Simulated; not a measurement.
Is this SiB stable against decomposition?

All numbers below come from DFT PBE, scalar-relativistic, plane waves, PAW. All cells share a 420 eV cutoff and Γ-centred k meshes spaced about 0.3 Å⁻¹ or finer (0.25 for metals, 2π included). No spin polarisation.

Formation energies are uncorrected and refer to the elements' standard structures at the same level.

Temperature and zero-point effects are left out.

The competitors are the elements and 2 reference phases of this chemical system (from databases or known types: SiB3, SiB6), relaxed at the same level; other known phases may be missing.

The candidate was reached from: a relaxed cell, shaken at random and relaxed again.

```
Si B
1.0
     3.44775    0.00000    0.00000
     0.00000    5.80084    0.00000
    -1.44714    0.00000    4.71583
Si B
4 4
Direct
  0.74076 0.50318 0.41919
  0.18123 0.46705 0.92866
  0.25925 0.00318 0.58081
  0.81877 0.96705 0.07134
  0.64403 0.14826 0.37885
  0.27944 0.13150 0.99034
  0.35597 0.64826 0.62115
  0.72056 0.63150 0.00966
```

Question: Into what would it decompose?

Answer: Its formation energy is 0.248 eV/atom. The lowest competing mixture at this composition is this:

```json
{"phase": "Si", "space group": "-", "source": "element", "share of atoms": "0.3333", "ΔE_f (eV/atom)": "-0.0007"}
{"phase": "SiB3", "space group": "Imma (No. 74)", "source": "Materials Project", "share of atoms": "0.6667", "ΔE_f (eV/atom)": "-0.040"}
```

The lowest database cell of Si (-0.0007) lies slightly below the reference, hence the non-zero entry.

The mixture lies at -0.027 eV/atom, and the candidate lies 0.28 eV/atom above it (0.27 eV/atom from unrounded values). The candidate matches no cell in the subsets of the Crystallography Open Database and the Materials Project at hand. A phase this far over the hull is unlikely to be made. It holds Si–Si chains (shortest 2.54 Å) and B–B pairs (shortest 1.96 Å).
